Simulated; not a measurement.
GaN (wurtzite), relaxed and computed with several functionals (plane waves, PAW).

```tsv
functional	a (Å)	c (Å)	V (Å³/atom)	gap (eV)	B₀ by P(V) fit (GPa)
PBE	3.219	5.243	11.76	1.71	172
HSE06	…	…	…	…	…
LDA	3.152	5.138	11.05	2.13	202
```

Q: What belongs in the gaps?

A: 
- HSE06, a (Å): 3.185
- HSE06, c (Å): 5.179
- HSE06, V (Å³/atom): 11.37
- HSE06, gap (eV): 3.20
- HSE06, B₀ by P(V) fit (GPa): 198

All cells were relaxed under the symmetry of their starts (and spin orders); stability against distortions was not tested throughout. Spin–orbit coupling is left out wherever it is not named.

Potentials: the earlier of the program's two PAW sets. The files were generated under PBE; for other functionals the program regenerates the frozen cores, and for LDA and PBEsol the local potential too.

The program is a plane-wave DFT code.
